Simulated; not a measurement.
TaP:
```cif
data_P4Ta4
_chemical_formula_sum 'Ta4 P4'
_space_group_name_H-M_alt 'I41md'
_space_group_IT_number 109
_space_group_name_Hall 'I 4bw -2'
_cell_length_a 3.29088
_cell_length_b 3.29088
_cell_length_c 11.20433
_cell_angle_alpha 90.000
_cell_angle_beta 90.000
_cell_angle_gamma 90.000
loop_
_atom_site_label
_atom_site_type_symbol
_atom_site_symmetry_multiplicity
_atom_site_Wyckoff_symbol
_atom_site_fract_x
_atom_site_fract_y
_atom_site_fract_z
_atom_site_occupancy
Ta1 Ta 4 a 0.00000 0.00000 0.99934 1
P1 P 4 a 0.00000 0.00000 0.41666 1
```
(The calculation used a cell of 4 atoms; values per cell refer to that cell.)

Relaxed with LDA.

**Question.** Decompose the optical modes at the zone centre into irreducible representations, and say which are infrared and Raman allowed.

**Answer.** Point group 4mm: Γ_opt = A1 + 2B1 + 3E. Infrared: A1, E. Raman: A1, B1, E.

**Question.** Assign frequencies (DFPT, plane-wave PAW LDA).

**Answer.** E 147, B1 191, E 338, A1 375, E 386, B1 415 cm⁻¹.

Subscripts of B labels follow the axes of the standard setting.

Space group I4_1md. The workflow started from a Materials Project entry (that database holds measured and hypothetical structures alike); the Crystallography Open Database copy checked does not list it. COD files the formula under space group No. 141, so this cell is another polymorph or a model. Whether it is the stable phase at ambient conditions was not checked. Symmetry was held in the LDA relaxation; of distortions, only those at the zone centre were tested. No spin polarisation was allowed. A small band overlap can be real or an error of a semilocal functional. As this level gives no gap, phonon frequencies hold no LO–TO term and depend on the k-mesh and smearing (Fermi–Dirac, 0.1 eV here). Spin–orbit coupling is left out wherever it is not named.

Potentials: the later of the program's two PAW sets.
